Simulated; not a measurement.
ZrO:
```xyz
6
Lattice="5.2484 0.0000 0.0000 -2.6242 4.5452 0.0000 0.0000 0.0000 3.1659" Properties=species:S:1:pos:R:3 pbc="T T T"
Zr     0.0000     0.0000     0.0000
Zr     0.0000     3.0301     1.5830
Zr     2.6242     1.5151     1.5830
O      2.1345     0.0000     0.0000
O      1.5569     2.6967     0.0000
O     -1.0672     1.8485     0.0000
```

This is the PBEsol-relaxed structure.

All from PBEsol (plane waves, PAW), unless another level is named. Give the electronic character.

metallic (no gap).

Give the density of states at the Fermi level.

0.04 states/eV per atom (mean over ±0.08 eV).

Give the formation energy from the elements (no fitted shifts).

-2.75 eV/atom.

What about the gap with spin–orbit coupling?

none (metallic).

Space group P-62m. The start of the workflow was typed in or built on a structure type; neither database checked (COD, Materials Project) lists it. COD files the formula under space group No. 225. Whether it is the stable phase at ambient conditions was not checked. The PBEsol relaxation kept the symmetry of its start; whether a distortion lowers the energy is not shown. The run is not spin-polarised. A small band overlap can be real or an error of a semilocal functional. The references are the lowest solids computed at this level, not always the standard phases (solids in place of the gases). Scalar-relativistic: spin–orbit coupling is off unless named, which matters more the heavier the elements.

Potentials: the earlier of the program's two PAW sets. The files were generated under PBE; for other functionals the program regenerates the frozen cores, and for LDA and PBEsol the local potential too.
